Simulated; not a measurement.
# Data sheet: MoIr (DFT)

MoIr:
```xyz
4
Lattice="4.4546 0.0000 0.0000 0.0000 2.7733 0.0000 0.0000 0.0000 4.8450" Properties=species:S:1:pos:R:3 pbc="T T T"
Ir     1.1137     1.3867     3.2707
Ir     3.3410     1.3867     1.5742
Mo     1.1137     0.0000     0.8261
Mo     3.3410     0.0000     4.0189
```

Space group Pmma (No. 51); conventional cell a = 4.4546 Å, b = 2.7733 Å, c = 4.8450 Å, α = β = γ = 90.00°.

Method: DFT-PBE with PAW potentials. The cell and atoms are relaxed at this level. Other levels are named where they apply.

### Cell and energy

```
Property                                                      Result
-----------------------------------------------------  -------------
Volume per atom                                             14.96 Å³
Density                                                  15.99 g/cm³
Formation energy from the elements (no fitted shifts)  -0.33 eV/atom
```

### Electronic structure

```
Property                                                                     Value
------------------------------------  --------------------------------------------
Electronic character                                             metallic (no gap)
Density of states at the Fermi level  0.71 states/eV per atom (mean over ±0.08 eV)
```

### Mechanics

```
Item                                 Result
----------------------------------  -------
Bulk modulus (Birch–Murnaghan fit)  308 GPa
Pressure derivative B′                  4.7
```

The workflow started from an entry of the Crystallography Open Database (COD). Whether it is the stable phase at ambient conditions was not checked. The cell was relaxed with PBE under the symmetry of its start; its stability against distortions is not shown here. No spin polarisation was allowed. Axis ratios of metals converge slowly with the k-mesh, so a and c are less sure than the volume. The references are the lowest solids computed at this level, not always the standard phases. Scalar-relativistic: spin–orbit coupling is off unless named, which matters more the heavier the elements.

Potentials: the later of the program's two PAW sets.
